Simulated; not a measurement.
WS₂:
```cif
data_S2W
_chemical_formula_sum 'W1 S2'
_space_group_name_H-M_alt 'P-3m1'
_space_group_IT_number 164
_space_group_name_Hall '-P 3 2"'
_cell_length_a 3.21437
_cell_length_b 3.21437
_cell_length_c 7.10935
_cell_angle_alpha 90.000
_cell_angle_beta 90.000
_cell_angle_gamma 120.000
loop_
_atom_site_label
_atom_site_type_symbol
_atom_site_symmetry_multiplicity
_atom_site_Wyckoff_symbol
_atom_site_fract_x
_atom_site_fract_y
_atom_site_fract_z
_atom_site_occupancy
W1 W 1 a 0.00000 0.00000 0.00000 1
S1 S 2 d 0.33333 0.66667 0.22139 1
```

Relaxed at zero pressure with PBE in a plane-wave PAW code.

The volume is lowered by 3 % and shape and atoms relax at that volume. What pressure results, and how do the axes share the change?

0.1 GPa; a 0.0 %, b 0.0 %, c -3.0 %; the energy rises by 0 meV/atom.

Give the new structure.


Space group P-3m1 (No. 164); a = 3.2141 Å, b = 3.2141 Å, c = 6.8970 Å, α = 90.00°, β = 90.00°, γ = 120.00°

```tsv
atom	site	symmetry	x	y	z
W	1a	-3m.	0.0000	0.0000	0.0000
S	2d	3m.	0.3333	0.6667	0.2282
```

The phase is kept; no other phase was compared at this pressure.

A made-up cell: these elements were put on the sites of a structure type; the Crystallography Open Database copy checked does not list it. It is not the phase usual at ambient conditions (space group No. 194). The cell was relaxed with PBE under the symmetry of its start; its stability against distortions is not shown here. The run is not spin-polarised. A crystal of weakly bound layers computed without a dispersion correction: the cell and the soft elastic constants depend strongly on that. Scalar-relativistic: spin–orbit coupling is off unless named, which matters more the heavier the elements.

Potentials: the later of the program's two PAW sets.
